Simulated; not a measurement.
A plane-wave DFT run (scalar-relativistic PAW potentials unless the input names others): input and command.

```yaml
crystal:
  lattice:
    - [3.2880864654, 0.0, 0.0]
    - [0.0, 3.2880864654, 0.0]
    - [0.0, 0.0, 9.3153955632]
  atoms:
    - { symbol: Zr, position: [0.5, 0.5, 0.7308937051] }
    - { symbol: Zr, position: [0.0, 0.0, 0.5] }
    - { symbol: Zr, position: [0.5, 0.5, 0.2691062949] }
    - { symbol: Al, position: [0.0, 0.0, 0.0] }
    - { symbol: "N", position: [0.0, 0.0, 0.2769430638] }
    - { symbol: "N", position: [0.5, 0.5, 0.0] }
    - { symbol: "N", position: [0.0, 0.0, 0.7230569362] }
    - { symbol: "N", position: [0.5, 0.5, 0.5] }
basis:
  ecutwfc: 500
kpoints:
  mp_grid: { grid: [12, 12, 4] }
hamiltonian:
  xc: r2scan
scf:
  occupations: { method: gaussian, width: 0.1 }
  max_iter: 100
output:
  forces: true
  eigenvalues: true
  stress: true
total_charge: 4
```

```bash
dft run input.yaml --threads 1 --pin off --max-ram 2560MiB --backend cpu --events-out ev --progress --plain --runs-dir out
```

Abridged log:
```
Basis set: ecut = 500 eV, 2517 PW (Γ), exchange–correlation on 96×96×288 points (64 copies of the dense FFT grid, shifted against one another)
Bands: 36, of which v1, the nominal top of the filled ones, is band 28 counted from 1 (27 counted from 0)
Symmetry: 16 space group operations
k-points: 84 of 576
SCF iter   1: F=—  HF=-14766.401934 eV  |F-HF|=—  |Δ(HF+E_count)|=         —  Δρ=2.48e-1  dr2=5.15e2  dr2_τ=6.10e0  ethr=1.77e-3  ⟨swp⟩=7.6  Hψ=13988  notcnv=0
SCF iter   2: F=—  HF=-14737.548387 eV  |F-HF|=—  |Δ(HF+E_count)|=    2.89e1  Δρ=1.40e-1  dr2=3.01e1  dr2_τ=8.05e0  ethr=1.77e-3  ⟨swp⟩=4.7  Hψ=8852  notcnv=0  defer=233
SCF iter   3: F=—  HF=-14734.437691 eV  |F-HF|=—  |Δ(HF+E_count)|=    3.11e0  Δρ=6.09e-2  dr2=3.89e1  dr2_τ=1.28e0  ethr=1.77e-3  ⟨swp⟩=4.5  Hψ=8074  notcnv=0  defer=252
SCF iter   4: F=—  HF=-14731.326224 eV  |F-HF|=—  |Δ(HF+E_count)|=    3.11e0  Δρ=2.82e-2  dr2=7.71e0  dr2_τ=2.26e-1  ethr=1.77e-3  ⟨swp⟩=4.3  Hψ=6669  notcnv=0  defer=235
SCF iter   5: F=—  HF=-14730.217907 eV  |F-HF|=—  |Δ(HF+E_count)|=    1.11e0  Δρ=2.31e-2  dr2=1.34e0  dr2_τ=2.80e-2  ethr=1.77e-3  ⟨swp⟩=5.3  Hψ=7053  notcnv=0  defer=243
SCF iter   6: F=—  HF=-14730.160513 eV  |F-HF|=—  |Δ(HF+E_count)|=   5.74e-2  Δρ=9.41e-3  dr2=2.00e-1  dr2_τ=2.11e-2  ethr=1.77e-3  ⟨swp⟩=4.5  Hψ=5064  notcnv=0  defer=249
SCF iter   7: F=—  HF=-14730.147020 eV  |F-HF|=—  |Δ(HF+E_count)|=   1.35e-2  Δρ=4.12e-3  dr2=2.60e-2  dr2_τ=3.87e-3  ethr=3.64e-4  ⟨swp⟩=3.5  Hψ=4963  notcnv=0  defer=250
SCF iter   8: F=—  HF=-14730.146539 eV  |F-HF|=—  |Δ(HF+E_count)|=   4.81e-4  Δρ=2.13e-3  dr2=7.82e-3  dr2_τ=2.71e-4  ethr=4.73e-5  ⟨swp⟩=2.0  Hψ=3858  notcnv=0  defer=247
SCF iter   9: F=—  HF=-14730.146795 eV  |F-HF|=—  |Δ(HF+E_count)|=   2.56e-4  Δρ=1.31e-3  dr2=2.06e-3  dr2_τ=1.92e-4  ethr=1.42e-5  ⟨swp⟩=2.0  Hψ=3714  notcnv=0  defer=247
SCF iter  10: F=—  HF=-14730.146490 eV  |F-HF|=—  |Δ(HF+E_count)|=   3.05e-4  Δρ=2.86e-4  dr2=9.71e-5  dr2_τ=2.70e-6  ethr=3.75e-6  ⟨swp⟩=2.1  Hψ=4029  notcnv=0  defer=247
SCF iter  11: F=—  HF=-14730.146484 eV  |F-HF|=—  |Δ(HF+E_count)|=   5.85e-6  Δρ=9.99e-5  dr2=1.80e-5  dr2_τ=1.33e-6  ethr=1.77e-7  ⟨swp⟩=2.0  Hψ=3933  notcnv=0  defer=249
SCF iter  12: F=—  HF=-14730.146482 eV  |F-HF|=—  |Δ(HF+E_count)|=   1.20e-6  Δρ=2.76e-5  dr2=5.32e-7  dr2_τ=4.15e-8  ethr=3.27e-8  ⟨swp⟩=2.0  Hψ=3870  notcnv=0  defer=249
SCF iter  13: F=—  HF=-14730.146483 eV  |F-HF|=—  |Δ(HF+E_count)|=   1.71e-7  Δρ=1.64e-5  dr2=6.58e-7  dr2_τ=3.90e-8  ethr=1.82e-10  ⟨swp⟩=15.8  Hψ=19510  notcnv=0
SCF iter  14: F=-14730.146483 eV  HF=-14730.146483 eV  |F-HF|=1.08e-8  |Δ(HF+E_count)|=   3.28e-8  Δρ=6.19e-6  dr2=2.55e-8  dr2_τ=4.54e-9  ethr=1.82e-10  ⟨swp⟩=2.6  Hψ=9583  notcnv=0
SCF 1 converged in 14 iterations: F = -14730.146483 eV  dr2 = 2.55e-8
SCF converged after 14 iterations
Free energy (F): -14730.146483 eV
Harris-Foulkes:  -14730.146483 eV  (|F-HF|=1.08e-8)
Internal energy: -14730.122975 eV  (E = F + TS)
E sigma→0 (E₀):  -14730.134729 eV
Entropy (-TS):   -0.023508 eV (-2.939 meV/atom)
Fermi energy:    11.747377 eV
--- Forces (eV/Å), atoms counted from 1 ---
  atom   1  Zr     0.00000000     0.00000000     3.76932359
  atom   2  Zr     0.00000000     0.00000000     0.00000000
  atom   3  Zr     0.00000000     0.00000000    -3.76932359
  atom   4  Al     0.00000000     0.00000000     0.00000000
  atom   5  N      0.00000000     0.00000000    -1.65415261
  atom   6  N      0.00000000     0.00000000     0.00000000
  atom   7  N      0.00000000     0.00000000     1.65415261
  atom   8  N      0.00000000     0.00000000     0.00000000
--- Stress (GPa, compression-positive) ---
       26.850996       0.000000       0.000000
        0.000000      26.850996       0.000000
        0.000000       0.000000      44.149096
  P = ⅓ Tr σ = 32.6170 GPa (326.170 kbar)
```

Question: What is wrong with this input?

Answer: The fault is a net charge on a solid that should be neutral, 4 electrons a cell too few, offset by a uniform background, so that energy and pressure hang on that convention (total_charge: not typed → 4, the first being the value of the sound run). Setting it back cures it. The run converged all the same, with a total energy on another zero, pressure 32.62 GPa (with the neutralising background of the charged cell), largest force 3.769 eV/Å, no gap on the mesh, so convergence alone doesn't show that an input is right. A reference run from the same start on usual settings converged with pressure -8.44 GPa, largest force 3.516 eV/Å, no gap on the mesh.

The run took 70 s on 1 thread of AMD EPYC 7R43 64-Core Processor (Zen 3) (shared host), peak memory 0.76 GiB.